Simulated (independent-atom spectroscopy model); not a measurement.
Electron backscattering and penetration of BaLaSmCuO₅

Material: BaLaSmCuO₅, density 6.954 g/cm³ (from a DFT-relaxed cell). Monte Carlo simulation with 6000 electron tracks, free-atom Dirac elastic cross sections and the Joy-Luo stopping power; no straggling, secondaries or channelling.

Beam tilt 60° from the normal.

```csv
beam (keV),backscatter coefficient,mean exit energy / beam energy,depth holding 99 % of tracks (nm),median deposition depth (nm),radius holding 90 % of exits (nm)
5,0.52,0.77,140,34,83
15,0.56,0.80,770,200,450
30,0.57,0.80,2400,620,1400
```

Run: 1.6 s of CPU time on 1 thread of Intel(R) Xeon(R) Processor @ 2.60GHz (shared host), peak memory 0.87 GiB.
